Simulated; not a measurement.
# Kick test of a cell of TlRh2

The cell was found from a structure generator's guess, not taken from experiment.

All numbers below come from an electronic-structure code, DFT PBE, scalar-relativistic, plane waves, PAW. Settings: cutoff 420 eV, Γ-centred mesh 12×12×16 on the computed 3-atom cell, Gaussian smearing of 0.10 eV; no spin polarisation.

The cell below (3 atoms, space group P6/mmm (No. 191)) is relaxed within its symmetry.

```yaml
crystal:
  lattice:
    - [4.47613, 0.00000, 0.00000]
    - [-2.23806, 3.87644, 0.00000]
    - [0.00000, 0.00000, 2.97243]
  atoms:
    - { symbol: Tl, position: [0.00000, 0.00000, 0.00000] }
    - { symbol: Rh, position: [0.33333, 0.66667, 0.50000] }
    - { symbol: Rh, position: [0.66667, 0.33333, 0.50000] }
```

For the test a repeat of it with 6 atoms (edges 2.97, 4.48, 7.75 Å) was strained at random (σ = 1.5 % a component), the atoms were moved at random (σ = 0.05 Å), and all was relaxed again on a coarse 8×6×4 mesh (in the run’s order of axes) with 0.20 eV smearing, with no symmetry imposed.

These runs have no spin–orbit coupling, which can matter for Tl.

**Question.** What happens?

**Answer.** It returns, within 1 meV/atom of the unmoved cell on that mesh and with the same symmetry when read at 0.1 Å (C2/m at 0.01 Å, so small strains and shifts remain). No instability shows in this cell; modes of other wave vectors, which need another repeat, aren't tested.

Wall time of the runs, where recorded: PBE single point (6 atoms), 7.4 s; PBE cell relaxation (2 runs, 3 to 6 atoms), 26 s to 2 min each. They ran on one thread of Intel Xeon 6975P-C (Granite Rapids). Launch command: `dft run input.yaml --threads 1 --pin off --max-ram 2560MiB --backend cpu --events-out ev --progress --plain --runs-dir out`. Each time covers all that its run computed. The hosts were shared, so the times are rough. The program was a development build.
